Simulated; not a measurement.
Rb₂PdF₆ (space group Fm-3m)

```
Rb2PdF6
1.0
    0.00000     4.28163     4.28163
    4.28163     0.00000     4.28163
    4.28163     4.28163     0.00000
Rb Pd F
2 1 6
Direct
  0.75000   0.75000   0.75000
  0.25000   0.25000   0.25000
  0.00000   0.00000   0.00000
  0.77624   0.77624   0.22376
  0.22376   0.22376   0.77624
  0.22376   0.77624   0.77624
  0.77624   0.22376   0.22376
  0.77624   0.22376   0.77624
  0.22376   0.77624   0.22376
```

The slice is a {111} plane (indices of the conventional cell) through the point (0.224, 0.776, 0.224) (fractional), spanned by u = [100] and v = [-1 2 0] in vectors of this cell: u (6.06 Å) and v (10.49 Å, at 90° to u). It covers one period; positions are fractions (u, v).

These are PBEsol (plane waves to 420 eV, PAW, scalar-relativistic) values and carry that method's errors. k mesh 7×7×7. Inside the PAW spheres the values are not all-electron values, and peaks at nuclei hang on which shells count as valence. Rb2PdF6 is run without spin polarisation and with no Hubbard U. Rb2PdF6 was relaxed with its symmetry unable to fall.

Question: Sketch the electron localisation function (ELF) on this plane as a map.

Answer: 
```
|998833000066999977001188|
|553300000011554400000011|
|000000110000000033776611|
|110055887733005599999999|
|221199xx9977007799xxxx99|
|111188xx8877005599779999|
|000022665511000077999944|
|332200111111331100110000|
|998844111177999933000066|
|xxxx88002288xx9966001188|
|999977001188998833000066|
|554400000011553300000011|
|000033776611000000110000|
|005599999999110055887733|
|007799xxxx99221199xx9977|
|005599779999111188xx8877|
|000077999944000022665511|
|331100110000332200111111|
|999933000066998844111177|
|xx9966001188xxxx88002288|
```
Scale: ten equal steps from 0.00 (start of '0') to 0.88 (end of '9'), in the order '0123456789'. Values: electron localisation function (ELF). The map has 12 points along u (two characters each, u = 0 at the left) and 20 along v (v = 0 in the bottom row). Points within 0.4 Å of a nucleus are blanked (x), as the pseudised field means little there.
